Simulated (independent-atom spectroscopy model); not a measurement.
X-ray reflectivity of ZnSe / HfN / La₂O₃ / BaTiO₃ / Si

Simulated: specular X-ray reflectivity by Parratt recursion with Névot-Croce roughness and Henke factors; no beam divergence or background; θ is the grazing angle of incidence, not 2θ. Photon energy 8047.8 eV; layers from the top.

| layer | density (g/cm³) | thickness (nm) | roughness of its top (nm) |
| --- | --- | --- | --- |
| ZnSe | 5.24 | 6.97 | 0.8 |
| HfN | 12.6 | 3.62 | 0.24 |
| La₂O₃ | 6.01 | 7.86 | 0.62 |
| BaTiO₃ | 5.24 | 44.8 | 0.94 |
| Si | 2.33 | substrate | 0.99 |

```
θ (°)  log₁₀ R
 0.07    -0.01
 0.09    -0.01
 0.11    -0.01
 0.13    -0.01
 0.15    -0.02
 0.17    -0.02
 0.19    -0.02
 0.21    -0.03
 0.23    -0.03
 0.25    -0.04
 0.27    -0.04
 0.29    -0.06
 0.31    -0.08
 0.33    -0.13
 0.35    -0.20
 0.37    -0.29
 0.39    -0.44
 0.41    -0.57
 0.43    -0.82
 0.45    -1.04
 0.47    -1.19
 0.49    -1.47
 0.51    -1.58
 0.53    -1.48
 0.55    -1.51
 0.57    -1.55
 0.59    -1.42
 0.61    -1.39
 0.63    -1.46
 0.65    -1.45
 0.67    -1.42
 0.69    -1.50
 0.71    -1.60
 0.73    -1.60
 0.75    -1.68
 0.77    -1.85
 0.79    -1.94
 0.81    -1.99
 0.83    -2.17
 0.85    -2.39
 0.87    -2.46
 0.89    -2.57
 0.91    -2.83
 0.93    -3.05
 0.95    -3.03
 0.97    -3.07
 0.99    -3.25
 1.01    -3.34
 1.03    -3.20
 1.05    -3.15
```

The reflectivity stays below one half from 0.39° on. Away from its ends the grid shows 4 minima deeper than 0.02 in log₁₀ R, and log₁₀ R is -3.2 at 1.05°. Above the critical angle this step would barely resolve the fastest fringes.
